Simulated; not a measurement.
MgSe:
```xyz
2
Lattice="0.0000 2.7247 2.7247 2.7247 0.0000 2.7247 2.7247 2.7247 0.0000" Properties=species:S:1:pos:R:3 pbc="T T T"
Se     0.0000     0.0000     0.0000
Mg     2.7247     2.7247     2.7247
```

Relaxed with PBEsol. Special points in fractions of this cell's reciprocal vectors: Γ (0.000, 0.000, 0.000); X (0.500, 0.000, 0.500); U (0.625, 0.250, 0.625); K (0.375, 0.375, 0.750); L (0.500, 0.500, 0.500); W (0.500, 0.250, 0.750).

**Question.** List the band energies nearest the valence-band maximum at these points for PBEsol with spin–orbit coupling in a plane-wave PAW code.

**Answer.** In eV from the valence-band maximum; about four levels below and three above (degenerate sets whole), none deeper than 8.9 eV; points with the same levels are listed once.

```tsv
k	below	above
Γ	0.00 0.00 0.00 0.00	2.37 2.37 7.21 7.21 7.21 7.21
X	-2.04 -2.04 -1.84 -1.84	1.64 1.64 3.71 3.71
U	-3.50 -3.50 -1.59 -1.59	2.86 2.86 6.07 6.07
L	-0.86 -0.86 -0.60 -0.60	3.57 3.57 5.92 5.92 5.92 5.92
W	-3.42 -3.42 -2.70 -2.70	4.39 4.39 6.79 6.79
```

Space group Fm-3m (rock salt). The PBEsol relaxation kept the symmetry of its start.

Potentials: the later of the program's two PAW sets.
